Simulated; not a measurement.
According to PBEsol in a plane-wave PAW code, Ru in the body-centred tetragonal structure (I4/mmm) relaxes to a = 3.197 Å, c = 2.706 Å.

Electronic character: metallic (no gap). The magnetic state found is ferromagnetic.

The bulk modulus is 303 GPa.

The start of the workflow was typed in or built on a structure type; neither database checked (COD, Materials Project) lists it. It is not the phase usual at ambient conditions (space group No. 194). Symmetry was held in the PBEsol relaxation; whether a distortion lowers the energy is not shown. Spin order of the final state: ferromagnetic, chosen from 4 collinear starts compared on coarse meshes (ties went to the first, and starts can fall back to one state), not a proven ground state. Axis ratios of metals converge slowly with the k-mesh, so a and c are less sure than the volume. Spin–orbit coupling is left out wherever it is not named.

Potentials: the earlier of the program's two PAW sets. The files were generated under PBE; for other functionals the program regenerates the frozen cores, and for LDA and PBEsol the local potential too.
